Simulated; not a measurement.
PtS (NiAs type, space group No. 194) under volume change, DFT-PBEsol with PAW potentials, shape and atoms relaxed at each volume.

```
V (Å³/atom)  E − E(relaxed) (meV/atom)  P (GPa)
-----------  -------------------------  -------
14.727                            78.6    19.13
15.212                            32.5    11.49
15.698                             7.7     5.13
16.183                             0.0     0.00
16.669                             7.0    -4.47
17.155                            26.4    -8.25
17.640                            56.4   -11.45
```

Question: What does a third-order Birch–Murnaghan fit give for V₀, B₀ and B′?

Answer: V₀ = 16.18 Å³/atom, B₀ = 162 GPa, B′ = 4.8.

Space group P6_3/mmc (NiAs type). The start of the workflow was typed in or built on a structure type; neither database checked (COD, Materials Project) lists it. COD files the formula under space group No. 131. Whether it is the stable phase at ambient conditions was not checked. The cell was relaxed with PBEsol under the symmetry of its start; its stability against distortions is not shown here. No spin polarisation was allowed. Spin–orbit coupling is left out wherever it is not named.

Potentials: the earlier of the program's two PAW sets. The files were generated under PBE; for other functionals the program regenerates the frozen cores, and for LDA and PBEsol the local potential too.
